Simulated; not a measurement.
Total density of states per atom from r²SCAN+D4 in a plane-wave PAW code, in 0.25 eV bins, energy from the Fermi level:

```
E (eV)  states/eV/atom
------  --------------
-7.85             0.00
-7.60             0.00
-7.35             0.00
-7.10             0.10
-6.85             0.27
-6.60             0.44
-6.35             0.74
-6.10             0.17
-5.85             0.32
-5.60             0.55
-5.35             0.81
-5.10             1.53
-4.85             0.24
-4.60             0.50
-4.35             0.62
-4.10             0.42
-3.85             0.29
-3.60             0.35
-3.35             0.46
-3.10             1.08
-2.85             0.62
-2.60             1.34
-2.35             0.44
-2.10             0.34
-1.85             0.43
-1.60             0.44
-1.35             0.33
-1.10             0.32
-0.85             0.40
-0.60             0.70
-0.35             0.63
-0.10             0.40
0.15              0.36
0.40              0.20
0.65              0.12
0.90              0.18
1.15              0.41
1.40              0.38
1.65              0.48
1.90              0.40
2.15              0.58
2.40              0.52
2.65              0.97
2.90              0.48
3.15              0.70
3.40              0.68
3.65              0.95
3.90              1.01
4.15              0.97
4.40              1.18
```

Q: Which compound is it?
A. Hf2NO2, M2XT2 MXene (mixed sites)-type layer
B. Sc2NTe2, M2XT2 MXene (fcc sites)-type layer
C. Ba2N, 1T M2X-type layer
D. Hf2NTe2, M2XT2 MXene (fcc sites)-type layer

A: D, Hf2NTe2, M2XT2 MXene (fcc sites)-type layer

Space group P-3m1 (M2XT2 MXene (fcc sites)-type). The layer was typed in or built on a layer type; whether it exists free-standing was not checked. Symmetry was held in the r²SCAN+D4 relaxation; whether a distortion lowers the energy is not shown. The workflow began spin-polarised and lost its moments. Scalar-relativistic: spin–orbit coupling is off unless named, which matters more the heavier the elements.

Potentials: the later of the program's two PAW sets.
